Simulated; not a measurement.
Input:

Input:
```yaml
crystal:
  lattice:
    - [3.8388353343, 0.0, 0.0]
    - [0.0, 3.8388353343, 0.0]
    - [0.0, 0.0, 4.7816916051]
  atoms:
    - { symbol: Pb, position: [0.0, 0.0, 0.9573824935] }
    - { symbol: Ti, position: [0.5, 0.5, 0.5163284177] }
    - { symbol: O, position: [0.5, 0.5, 0.1524428517] }
    - { symbol: O, position: [0.5, 0.0, 0.6275231186] }
    - { symbol: O, position: [0.0, 0.5, 0.6275231186] }
kpoints:
  mp_grid: { grid: [6, 6, 5] }
basis: { xc_grid: 2 }
hamiltonian:
  xc: pbe
  pseudopotentials: { kind: paw }
scf:
  occupations: { method: fixed }
output:
  optics: { e_range: [0.0, 15.0], de: 0.05, sigma: 0.1, bands: { spectra_wanted_up_to: 12 eV } }
```

Output (shortened):

```
output.optics: the spectra are integrated over the Brillouin zone by k·p interpolation around the k-points, where levels, occupations, output.optics.sigma and …
Pseudopotential: Pb, paw, valence charge 14
Pseudopotential: Ti, paw, valence charge 12
Pseudopotential: O, paw, valence charge 6
Functional definition: PBE
Crystal: 5 atoms, lattice volume = 70.466 Å³
Basis set: ecut = 420 eV, 1383 PW (Γ), exchange–correlation on 54×54×64 points (8 copies of the dense FFT grid, shifted against one another)
Bands: 27, of which v1, the nominal top of the filled ones, is band 22 counted from 1 (21 counted from 0)
Symmetry: 8 space group operations
Space group: P4mm (ITA 99), of the structure as read, at distance tolerance 4.1e-5 Å
k-points: 30 of 180 (time reversal used)
SCF iter   1: F=—  HF=-16112.556135 eV  |F-HF|=—  |Δ(HF+E_count)|=         —  Δρ=1.97e-3  dr2=1.56e-3  ethr=1.77e-3  ⟨swp⟩=4.4  Hψ=3249  notcnv=0  defer=73
preconditioner: auto → Resta (q_TF=auto, 2.522 Å⁻¹)
SCF iter   2: F=—  HF=-16112.556544 eV  |F-HF|=—  |Δ(HF+E_count)|=   4.08e-4  Δρ=1.03e-3  dr2=4.26e-4  ethr=3.55e-6  ⟨swp⟩=2.0  Hψ=1383  notcnv=0  defer=88
SCF iter   3: F=—  HF=-16112.556892 eV  |F-HF|=—  |Δ(HF+E_count)|=   3.48e-4  Δρ=7.53e-4  dr2=4.38e-4  ethr=9.69e-7  ⟨swp⟩=2.0  Hψ=1361  notcnv=0  defer=87
SCF iter   4: F=—  HF=-16112.556844 eV  |F-HF|=—  |Δ(HF+E_count)|=   4.79e-5  Δρ=1.79e-4  dr2=2.02e-5  ethr=9.69e-7  ⟨swp⟩=2.0  Hψ=1104  notcnv=0  defer=87
SCF iter   5: F=—  HF=-16112.556847 eV  |F-HF|=—  |Δ(HF+E_count)|=   3.15e-6  Δρ=8.58e-5  dr2=6.05e-6  ethr=4.59e-8  ⟨swp⟩=2.0  Hψ=1264  notcnv=0  defer=54
SCF iter   6: F=—  HF=-16112.556844 eV  |F-HF|=—  |Δ(HF+E_count)|=   3.45e-6  Δρ=4.42e-5  dr2=1.28e-6  ethr=1.37e-8  ⟨swp⟩=2.0  Hψ=1147  notcnv=0  defer=35
SCF iter   7: F=—  HF=-16112.556848 eV  |F-HF|=—  |Δ(HF+E_count)|=   4.10e-6  Δρ=1.18e-5  dr2=1.23e-7  ethr=2.90e-9  ⟨swp⟩=2.1  Hψ=1080  notcnv=0  defer=30
SCF iter   8: F=—  HF=-16112.556848 eV  |F-HF|=—  |Δ(HF+E_count)|=   1.14e-7  Δρ=2.73e-6  dr2=7.54e-9  ethr=2.80e-10  ⟨swp⟩=2.0  Hψ=1244  notcnv=0  defer=30
SCF iter  11: F=-16112.556848 eV  HF=-16112.556848 eV  |F-HF|=1.82e-12  |Δ(HF+E_count)|=  2.18e-11  Δρ=3.75e-8  dr2=1.28e-12  ethr=1.00e-12  ⟨swp⟩=9.2  Hψ=2674  notcnv=0
SCF 1 converged in 11 iterations: F = -16112.556848 eV  dr2 = 1.28e-12
NSCF: frozen V_eff on 30 k-points
Optics k sum: 0 of 30 k-points
Optics k sum: 2 of 30 k-points
Optics k sum: 3 of 30 k-points
Optics k sum: 5 of 30 k-points
Optics k sum: 6 of 30 k-points
Optics k sum: 8 of 30 k-points
Optics k sum: 9 of 30 k-points
Optics k sum: 11 of 30 k-points
Optics k sum: 12 of 30 k-points
Optics k sum: 14 of 30 k-points
Optics k sum: 15 of 30 k-points
Optics k sum: 17 of 30 k-points
Optics k sum: 18 of 30 k-points
Optics k sum: 20 of 30 k-points
Optics k sum: 21 of 30 k-points
Optics k sum: 23 of 30 k-points
Optics k sum: 24 of 30 k-points
Optics k sum: 26 of 30 k-points
Optics k sum: 27 of 30 k-points
Optics k sum: 29 of 30 k-points
Optics k sum: 30 of 30 k-points
Optics k sum: 0 of 30 k-points
Optics k sum: 2 of 30 k-points
Optics k sum: 3 of 30 k-points
Optics k sum: 5 of 30 k-points
Optics k sum: 6 of 30 k-points
Optics k sum: 8 of 30 k-points
Optics k sum: 9 of 30 k-points
Optics k sum: 11 of 30 k-points
Optics k sum: 12 of 30 k-points
Optics k sum: 14 of 30 k-points
Optics k sum: 15 of 30 k-points
Optics k sum: 17 of 30 k-points
Optics k sum: 18 of 30 k-points
Optics k sum: 20 of 30 k-points
Optics k sum: 21 of 30 k-points
Optics k sum: 23 of 30 k-points
Optics k sum: 24 of 30 k-points
Optics k sum: 26 of 30 k-points
Optics k sum: 27 of 30 k-points
Optics k sum: 29 of 30 k-points
Optics k sum: 30 of 30 k-points
NSCF: frozen V_eff on 1 k-points
NSCF: frozen V_eff on 1 k-points
NSCF: frozen V_eff on 1 k-points
WARN: output.optics: on 3 of the rows wanted, those up to 12.000 eV, the energy-loss function is not bounded in the bands left out, and is left empty along …
SCF converged after 11 iterations
Free energy (F): -16112.556848 eV
Harris-Foulkes:  -16112.556848 eV  (|F-HF|=1.82e-12)
Internal energy: -16112.556848 eV  (E = F + TS)
E sigma→0 (E₀):  -16112.556848 eV
Fermi energy:    8.814418 eV
--- Per-component energies (eV) ---
  E_band       = -242.647210
  E_kinetic    = 1083.616904
  E_local      = -3031.550291  (includes V_loc(G=0)·N_el)
  E_nonlocal   = 497.799339
  E_hartree    = 1175.095818
  E_xc         = -541.385024
  E_vxc        = -538.851795  (∫ρ·V_xc dr)
  E_paw        = -11921.969949  (= ΣΔE_a)
  E_vpaw       = -603.860509  (= ΣTr[D̂ρ^β])
  E_aug_tail   = 0.007513  (compensation charges beyond the density's cutoff)
  E_ewald      = -3374.171158
  E_smearing   =  0.000000  (= −TS)
  E_closure    = 0.000000  (closes the sum)
  Σ components = -16112.556848   (vs F -16112.556848, Δ=0.00e0)
  [band-id]    e_kinetic+e_local+e_nonlocal+2·e_hartree+e_vxc+e_vpaw+e_augmentation_tail = -242.647203   (vs E_band -242.647210, Δ=6.92e-6)
--- Band table (eV; the first three rows and the last of 30) ---
  k-point 0: bands = ["-47.8497", "-24.2849", "-24.0801", "-24.0801", "-9.1143", "-8.1829", "-7.8011", "-6.7489", "-6.7489", "-6.7141", "-6.6980", "-6.5296", "2.1191", "4.9814", "4.9814", "5.8149", "6.2302", "6.2302", "6.4643", "6.6587", "7.6424", "7.6424", …
  k-point 1: bands = ["-47.8497", "-24.2865", "-24.0801", "-24.0801", "-9.0669", "-8.1757", "-7.8147", "-6.7502", "-6.7502", "-6.7140", "-6.7021", "-6.5391", "1.8543", "4.9068", "4.9068", "6.1995", "6.3478", "6.3478", "6.4305", "6.6448", "7.6262", "7.6262", …
  k-point 2: bands = ["-47.8496", "-24.2891", "-24.0800", "-24.0800", "-8.9849", "-8.1639", "-7.8422", "-6.7524", "-6.7524", "-6.7138", "-6.7084", "-6.5545", "1.5065", "4.8037", "4.8037", "5.9737", "6.5321", "6.5321", "6.6221", "7.3132", "7.5892", "7.5892", …
  k-point 29: bands = ["-47.8462", "-24.2798", "-24.1459", "-24.1459", "-8.2469", "-8.2469", "-7.8574", "-6.7010", "-6.6788", "-6.5721", "-6.3635", "-6.3635", "1.6363", "4.1636", "4.4541", "4.4541", "5.0714", "5.4423", "5.6712", "7.4855", "7.4855", "8.4373", …
```

Cost: roughly 90 core-seconds on shared cores.

Its axis ratio c/a = 1.25 departs by over 6 % from that of the usual cell of this phase: another minimum, or an error of the functional. The PBE relaxation kept the symmetry of its start; phonons on a q-mesh show no instability. The run is not spin-polarised. Scalar-relativistic: spin–orbit coupling is off unless named, which matters more the heavier the elements.

Potentials: the later of the program's two PAW sets.

The program is a plane-wave DFT code.
